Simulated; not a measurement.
MgS:
```yaml
crystal:
  lattice:
    - [0.00000, 2.60144, 2.60144]
    - [2.60144, 0.00000, 2.60144]
    - [2.60144, 2.60144, 0.00000]
  atoms:
    - { symbol: Mg, position: [0.00000, 0.00000, 0.00000] }
    - { symbol: S, position: [0.50000, 0.50000, 0.50000] }
```

Relaxed with r²SCAN.

Problem. Give charges and volumes of the independent atoms from Bader basins, DFT-r²SCAN with PAW potentials.

Solution. 

| atom | Bader charge (e) | Bader volume (Å³) |
|---|---|---|
| Mg1 | +1.71 | 5.6 |
| S2 | -1.71 | 29.6 |

Space group Fm-3m (rock salt). The cell was relaxed with r²SCAN under the symmetry of its start.

Potentials: the later of the program's two PAW sets.
